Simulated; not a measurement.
FrI (space group P4/mmm, from a cell of CsI)

Computed with an electronic-structure code (plane waves, PAW, 600 eV cutoff): PBEsol, scalar-relativistic, no spin polarisation, Γ-centred 6×6×6 mesh, 0.05 eV Gaussian smearing; PAW files: the program's generated set soft_2.

```
CELL_PARAMETERS angstrom
4.56649 0.00000 0.00000
0.00000 4.56649 0.00000
0.00000 0.00000 4.59160
ATOMIC_POSITIONS crystal
Fr 0.00000 0.00000 0.00000
I 0.50000 0.50000 0.50000
```

The cell came from substitution into a structure type; whether the compound takes it is for experiment to say.

**Question.** Which orbitals make up the states within about 0.6 eV of each band edge?

**Answer.** Valence edge: I 5p 98 %. Conduction edge: Fr 7s 77 %, I 5s 17 %. Shares are among the projected shells; the gap is 3.40 eV.

Density of states (tetrahedra, averaged over 0.4 eV; states/eV per cell of 2 atoms; energy in eV from the Fermi level):

```csv
E (eV),DOS
-7.65,8.8
-7.25,1.1
-6.85,0.0
-6.45,0.0
-6.05,0.0
-5.65,0.0
-5.25,0.0
-4.85,0.0
-4.45,0.0
-4.05,0.0
-3.65,0.0
-3.25,0.3
-2.85,3.7
-2.45,4.1
-2.05,5.9
-1.65,0.9
-1.25,0.0
-0.85,0.0
-0.45,0.0
-0.05,0.0
0.35,0.0
0.75,0.0
1.15,0.0
1.55,0.0
1.95,0.0
2.35,0.2
2.75,0.9
3.15,2.0
3.55,3.1
3.95,2.6
4.35,1.9
4.75,3.7
5.15,3.1
5.55,2.4
5.95,3.5
```

Formal charges Fr⁺, I⁻ balance and leave closed shells on every ion, so a band insulator is expected, and the gap is 3.40 eV.

Crossing the gap moves an electron from the anion's filled p shell to the metal's empty orbitals, as in ionic insulators.

Semilocal functionals underestimate band gaps, commonly by a third or more. No spin–orbit coupling, a notable omission for heavy elements.

Cost: the PBEsol single point behind this (2 atoms in its input) took 17 s (wall time) on 4 threads (processor not recorded). The program was a development build.
